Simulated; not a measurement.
A starting guess for BaTiO3:

```yaml
crystal:
  lattice:
    - [4.03578, 0.00000, 0.00000]
    - [0.00000, 4.03578, 0.00000]
    - [0.00000, 0.00000, 4.12894]
  atoms:
    - { symbol: Ti, position: [0.50000, 0.50000, 0.45170] }
    - { symbol: Ba, position: [0.00000, 0.00000, 0.00000] }
    - { symbol: O, position: [0.50000, 0.50000, 0.89730] }
    - { symbol: O, position: [0.50000, 0.00000, 0.37850] }
    - { symbol: O, position: [0.00000, 0.50000, 0.37850] }
```

Q: What pressure and largest force component does r²SCAN in a plane-wave PAW code find here?

A: -2.2 GPa and 2.05 eV/Å.

Q: Cell and atoms are relaxed under the start's symmetry. What changes?

A: The volume shrinks by 3.5 % and the energy changes by -92 meV/atom; space group P4mm. Structure at the end of this first relaxation, on a 6×6×6 k-mesh:
```yaml
crystal:
  lattice:
    - [3.97187, 0.00000, 0.00000]
    - [0.00000, 3.97187, 0.00000]
    - [0.00000, 0.00000, 4.11405]
  atoms:
    - { symbol: Ti, position: [0.50000, 0.50000, 0.45242] }
    - { symbol: Ba, position: [0.00000, 0.00000, 0.93434] }
    - { symbol: O, position: [0.50000, 0.50000, 0.89508] }
    - { symbol: O, position: [0.50000, 0.00000, 0.41208] }
    - { symbol: O, position: [0.00000, 0.50000, 0.41208] }
```

Symmetry was held in the r²SCAN relaxation. The run is not spin-polarised. Scalar-relativistic: spin–orbit coupling is off unless named, which matters more the heavier the elements.

Potentials: the later of the program's two PAW sets.
